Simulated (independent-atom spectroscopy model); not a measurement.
Calculated for a thin film: kinematic factor at the mean atomic weight, Rutherford cross section in the laboratory frame with L'Ecuyer screening, area = atoms × cross section. Energy loss, isotope splitting and nuclear resonances are left out, resolution is ideal, and atoms about as light as the ion give no peak. Conditions: 1.5 MeV ⁴He ions, scattering angle 150°.

Question: Which composition gives this spectrum?

```tsv
energy (keV)	relative intensity
1162	6.8
1210	100.0
1352	62.1
```

In this model the signal per atom, relative to the largest, is 0.218 for the peak at 1162, 0.268 for the peak at 1210, 1.00 for the peak at 1352.

A. NdGa₂Ni
B. Nd₃Ga₁₀Ni
C. Nd₃Ga₂Ni₆
D. Nd₂Ga₁₂Ni

Answer: D. Assignments: 1162 Ni, 1210 Ga, 1352 Nd. Intensity over signal per atom gives Ni 6.8/0.218 ≈ 31, Ga 100.0/0.268 ≈ 370, Nd 62.1/1.00 ≈ 62, in the ratio 1 : 12 : 2.
